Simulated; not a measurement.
Input:

Input:
```yaml
crystal:
  lattice:
    - [0.0, 2.7194361491, 2.7194361491]
    - [2.7194361491, 0.0, 2.7194361491]
    - [2.7194361491, 2.7194361491, 0.0]
  atoms:
    - { symbol: Ga, position: [0.0, 0.0, 0.0] }
    - { symbol: P, position: [0.75, 0.75, 0.75] }
kpoints:
  mp_grid: { grid: [8, 8, 8] }
basis: { xc_grid: 2 }
hamiltonian:
  xc: pbesol
  pseudopotentials: { paw: { folder: ./paw }, kind: paw }
scf:
  occupations: { method: fixed }
output:
  optics: { e_range: [0.0, 15.0], de: 0.05, sigma: 0.1, bands: { spectra_wanted_up_to: 12 eV } }
```

Output (shortened):

```
output.optics: the spectra are integrated over the Brillouin zone by k·p interpolation around the k-points, where levels, occupations, output.optics.sigma and …
Pseudopotential: Ga, paw, valence charge 13
Pseudopotential: P, paw, valence charge 5
Functional definition: PBEsol
Crystal: 2 atoms, lattice volume = 40.222 Å³
Basis set: ecut = 420 eV, 749 PW (Γ), exchange–correlation on 54×54×54 points (8 copies of the dense FFT grid, shifted against one another)
Bands: 13, of which v1, the nominal top of the filled ones, is band 9 counted from 1 (8 counted from 0)
Symmetry: 24 space group operations
Space group: F-43m (ITA 216), of the structure as read, at distance tolerance 3.4e-5 Å
k-points: 29 of 512 (time reversal used)
SCF iter   1: F=—  HF=-4484.214768 eV  |F-HF|=—  |Δ(HF+E_count)|=         —  Δρ=4.49e-2  dr2=6.24e-1  ethr=3.10e-3  ⟨swp⟩=5.0  Hψ=2043  notcnv=0  defer=50
preconditioner: auto → none
SCF iter   2: F=—  HF=-4484.071554 eV  |F-HF|=—  |Δ(HF+E_count)|=   1.43e-1  Δρ=2.12e-2  dr2=9.47e-2  ethr=3.10e-3  ⟨swp⟩=2.0  Hψ=698  notcnv=0  defer=48
SCF iter   3: F=—  HF=-4484.063324 eV  |F-HF|=—  |Δ(HF+E_count)|=   8.23e-3  Δρ=5.12e-3  dr2=1.11e-2  ethr=5.26e-4  ⟨swp⟩=3.0  Hψ=701  notcnv=0  defer=50
SCF iter   4: F=—  HF=-4484.059087 eV  |F-HF|=—  |Δ(HF+E_count)|=   4.24e-3  Δρ=2.08e-3  dr2=6.54e-4  ethr=6.19e-5  ⟨swp⟩=2.9  Hψ=747  notcnv=0  defer=52
SCF iter   5: F=—  HF=-4484.058781 eV  |F-HF|=—  |Δ(HF+E_count)|=   3.06e-4  Δρ=4.65e-4  dr2=3.25e-5  ethr=3.63e-6  ⟨swp⟩=2.0  Hψ=702  notcnv=0  defer=52
SCF iter   6: F=—  HF=-4484.058784 eV  |F-HF|=—  |Δ(HF+E_count)|=   2.69e-6  Δρ=2.90e-5  dr2=1.56e-7  ethr=1.80e-7  ⟨swp⟩=3.0  Hψ=655  notcnv=0  defer=30
SCF iter   7: F=—  HF=-4484.058787 eV  |F-HF|=—  |Δ(HF+E_count)|=   2.73e-6  Δρ=3.93e-6  dr2=3.81e-9  ethr=8.66e-10  ⟨swp⟩=2.0  Hψ=636  notcnv=0  defer=24
SCF iter   8: F=—  HF=-4484.058787 eV  |F-HF|=—  |Δ(HF+E_count)|=   3.25e-9  Δρ=2.08e-7  dr2=1.27e-11  ethr=2.12e-11  ⟨swp⟩=3.0  Hψ=646  notcnv=0  defer=23
SCF iter   9: F=-4484.058787 eV  HF=-4484.058787 eV  |F-HF|=9.09e-13  |Δ(HF+E_count)|=  2.36e-11  Δρ=3.19e-8  dr2=1.80e-13  ethr=1.00e-12  ⟨swp⟩=4.9  Hψ=1682  notcnv=0
SCF 1 converged in 9 iterations: F = -4484.058787 eV  dr2 = 1.80e-13
NSCF: frozen V_eff on 29 k-points
Optics k sum: 0 of 29 k-points
Optics k sum: 2 of 29 k-points
Optics k sum: 3 of 29 k-points
Optics k sum: 5 of 29 k-points
Optics k sum: 6 of 29 k-points
Optics k sum: 8 of 29 k-points
Optics k sum: 9 of 29 k-points
Optics k sum: 11 of 29 k-points
Optics k sum: 12 of 29 k-points
Optics k sum: 14 of 29 k-points
Optics k sum: 15 of 29 k-points
Optics k sum: 16 of 29 k-points
Optics k sum: 18 of 29 k-points
Optics k sum: 19 of 29 k-points
Optics k sum: 21 of 29 k-points
Optics k sum: 22 of 29 k-points
Optics k sum: 24 of 29 k-points
Optics k sum: 25 of 29 k-points
Optics k sum: 27 of 29 k-points
Optics k sum: 28 of 29 k-points
Optics k sum: 29 of 29 k-points
Optics k sum: 0 of 29 k-points
Optics k sum: 2 of 29 k-points
Optics k sum: 3 of 29 k-points
Optics k sum: 5 of 29 k-points
Optics k sum: 6 of 29 k-points
Optics k sum: 8 of 29 k-points
Optics k sum: 9 of 29 k-points
Optics k sum: 11 of 29 k-points
Optics k sum: 12 of 29 k-points
Optics k sum: 14 of 29 k-points
Optics k sum: 15 of 29 k-points
Optics k sum: 16 of 29 k-points
Optics k sum: 18 of 29 k-points
Optics k sum: 19 of 29 k-points
Optics k sum: 21 of 29 k-points
Optics k sum: 22 of 29 k-points
Optics k sum: 24 of 29 k-points
Optics k sum: 25 of 29 k-points
Optics k sum: 27 of 29 k-points
Optics k sum: 28 of 29 k-points
Optics k sum: 29 of 29 k-points
output.optics: what the bands over the 21 summed would add to eps1, eps2 and the energy-loss function is held between a lower and an upper bound (7 Lanczos …
SCF converged after 9 iterations
Free energy (F): -4484.058787 eV
Harris-Foulkes:  -4484.058787 eV  (|F-HF|=9.09e-13)
Internal energy: -4484.058787 eV  (E = F + TS)
E sigma→0 (E₀):  -4484.058787 eV
Fermi energy:    7.062749 eV
--- Per-component energies (eV) ---
  E_band       = -59.354444
  E_kinetic    = 180.841349
  E_local      = -1672.504495  (includes V_loc(G=0)·N_el)
  E_nonlocal   = -59.179593
  E_hartree    = 1012.213839
  E_xc         = -135.180093
  E_vxc        = -117.378478  (∫ρ·V_xc dr)
  E_paw        = -2495.707411  (= ΣΔE_a)
  E_vpaw       = -415.560701  (= ΣTr[D̂ρ^β])
  E_aug_tail   = -0.000226  (compensation charges beyond the density's cutoff)
  E_ewald      = -1315.451232
  E_core_change = 0.909075  (= ΣΔE_core)
  E_smearing   =  0.000000  (= −TS)
  E_closure    = 0.000000  (closes the sum)
  Σ components = -4484.058787   (vs F -4484.058787, Δ=0.00e0)
  [band-id]    e_kinetic+e_local+e_nonlocal+2·e_hartree+e_vxc+e_vpaw+e_augmentation_tail = -59.354467   (vs E_band -59.354444, Δ=-2.30e-5)
--- Band table (eV; the first three rows and the last of 29) ---
  k-point 0: bands = ["-7.5011", "-7.5011", "-7.5011", "-7.3994", "-7.3994", "-5.5051", "7.0627", "7.0627", "7.0627", "8.8591", "10.8798", "10.8798", "10.8798"]
  k-point 1: bands = ["-7.5154", "-7.4963", "-7.4963", "-7.3995", "-7.3995", "-5.2999", "5.4092", "6.8270", "6.8270", "9.4761", "11.2354", "11.2354", "11.4648"]
  k-point 2: bands = ["-7.5465", "-7.4860", "-7.4860", "-7.3982", "-7.3982", "-4.7176", "3.1362", "6.3860", "6.3860", "9.1568", "11.7423", "11.7423", "13.3462"]
  k-point 28: bands = ["-7.6016", "-7.4617", "-7.4399", "-7.4152", "-7.3906", "-2.3804", "0.4435", "3.4053", "3.5560", "11.6604", "11.9159", "13.0843", "13.0911"]
```

Cost: around 12 core-seconds (rough) on shared cores.

Symmetry was held in the PBEsol relaxation. Spin–orbit coupling is left out wherever it is not named.

Potentials: the earlier of the program's two PAW sets. The files were generated under PBE; for other functionals the program regenerates the frozen cores, and for LDA and PBEsol the local potential too.

The program is a plane-wave DFT code.
